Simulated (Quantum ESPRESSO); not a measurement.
# Quadrupole interaction in CdSe$_{2}$

```xyz
12
Lattice="6.7469 0.0000 0.0000 0.0000 6.7469 0.0000 0.0000 0.0000 6.7469" Properties=species:S:1:pos:R:3 pbc="T T T"
Cd     3.3735     3.3735     0.0000
Cd     0.0000     3.3735     3.3735
Cd     0.0000     0.0000     0.0000
Cd     3.3735     0.0000     3.3735
Se     0.6917     6.0552     2.6818
Se     6.0552     0.6917     4.0652
Se     2.6818     0.6917     6.0552
Se     4.0652     6.0552     0.6917
Se     4.0652     4.0652     4.0652
Se     2.6818     2.6818     2.6818
Se     6.0552     2.6818     0.6917
Se     0.6917     4.0652     6.0552
```
The cell comes from the Materials Project (a computed structure). It is CdSe2 in Pa-3; whether this form has been observed was not checked. Stability against distortions was not tested.

Principal values are ordered |Vxx| ≤ |Vyy| ≤ |Vzz|, η = (Vxx − Vyy)/Vzz, and C_Q = eQVzz/h is given by its size. Cores are frozen. Cd, Se had no test against all-electron runs. The structure is static (0 K, no zero-point motion).

### Question
What do the calculations give at each independent site (field gradients by PBE PAW (JTH datasets; density from pw.x of a modified build of Quantum ESPRESSO, gradients reconstructed from it by a script), 20 Ha, k-mesh 4×4×4 through Γ)?

### Answer
```tsv
site	site symmetry	Vzz (a.u.)	η_Q	∣C_Q∣ (MHz)
Cd (atoms 1, 2, 3, 4)	-3	0.127	0.00	–
Se (atoms 5, 6, 7, 8, 9, 10, …)	3	4.826	0.00	–
```
